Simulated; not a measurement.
# Which starts lead to the lowest Mo2Se5 cell?

Method: DFT PBE, scalar-relativistic, plane waves, PAW. Each cell gets a short relaxation within its symmetry: 420 eV, a coarse mesh through Γ, smearing of 0.15 eV, at most 16 steps to 0.08 eV/Å and 0.8 GPa. Magnetic atoms start with parallel moments. Energies are free energies per atom, good to about 0.1 eV/atom between metallic cells, end volumes are rough, and groups of ends are read at 0.1 Å.

The candidates are structure types from databases with the species swapped, cells proposed by chemical analogy and random cells on Wyckoff sites, with guessed sizes. Not shown: 5 further candidates, unfinished, in doubt or set aside.

```
 #                     made from                             sites  V start (Å³/atom)
 1         random sites (P6/mmm)              Mo 1b, 1a; Se 3g, 2e               29.9
 2         random sites (P6/mmm)              Mo 2c; Se 1a, 3f, 1b               29.3
 3  proposed by analogy (P2_1/m)  Mo 2e, 2e; Se 2e, 2e, 2e, 2e, 2e               22.6
 4         random sites (P6/mmm)                  Mo 2d; Se 1b, 4h               29.0
 5         random sites (P6/mmm)              Mo 2c; Se 1b, 2e, 2d               25.1
 6             Ta2O5 cell (Pmmm)      Mo 1d, 1a; Se 2q, 1h, 1b, 1e               28.6
 7          random sites (F-43m)             Mo 4c, 4a; Se 4d, 16e               30.5
 8    proposed by analogy (Pmmn)              Mo 4e; Se 4e, 2a, 4e               23.9
 9    proposed by analogy (C2/m)              Mo 4i; Se 2a, 4i, 4i               24.1
10          random sites (P-6m2)                  Mo 2i; Se 2g, 3j               29.5
11          random sites (F-43m)             Mo 4d, 4a; Se 4c, 16e               28.5
```

Problem. Rank the ends, and say which starts fall together.

Solution. The lowest end has space group P2_1/m (No. 11) and 25.4 Å³/atom; only candidate 3 reaches it. The lowest start before relaxing, candidate 3, is that one.

| # | E start (eV/atom) | E end (eV/atom) | end group | V end (Å³/atom) | finished | same end as |
| --- | --- | --- | --- | --- | --- | --- |
| 3 | 0.03 | 0.00 | P2_1/m | 25.4 | yes | - |
| 8 | 1.33 | 0.39 | Pmmn | 32.7 | yes | - |
| 9 | 0.76 | 0.40 | C2/m | 33.7 | yes | - |
| 6 | 0.69 | 0.63 | Pmmm | 26.5 | yes | - |
| 4 | 0.89 | 0.68 | P6/mmm | 25.4 | yes | - |
| 10 | 2.34 | 1.05 | P-6m2 | 54.1 | stopped early | - |
| 5 | 1.88 | 1.23 | P6/mmm | 22.8 | yes | - |
| 1 | 2.08 | 1.26 | P6/mmm | 37.6 | yes | - |
| 2 | 4.02 | 1.31 | P6/mmm | 40.9 | yes | - |
| 11 | 1.52 | 1.49 | F-43m | 31.2 | yes | - |
| 7 | 4.15 | 1.68 | F-43m | 54.0 | yes | - |

Energies count from the lowest end; groups are read at 0.1 Å. Cells stopped early, at the step cap or the time limit, are upper bounds. Ends are matched loosely, so a merged end can be a slightly distorted copy, and ends listed apart can be strained forms of one structure.

Weakly bound directions are ill-defined at this level, which has no dispersion term (P2_1/m, Pmmn, C2/m), and this can change margins and order among such cells. The starting moments died out in most of the four lowest ends; another start or a finer mesh might hold them. The runs shown took about 18 CPU minutes on Intel(R) Xeon(R) Gold 6455B (Sapphire Rapids), a shared host. Some types were kept out of the candidates beforehand, so the set may lack a known form.
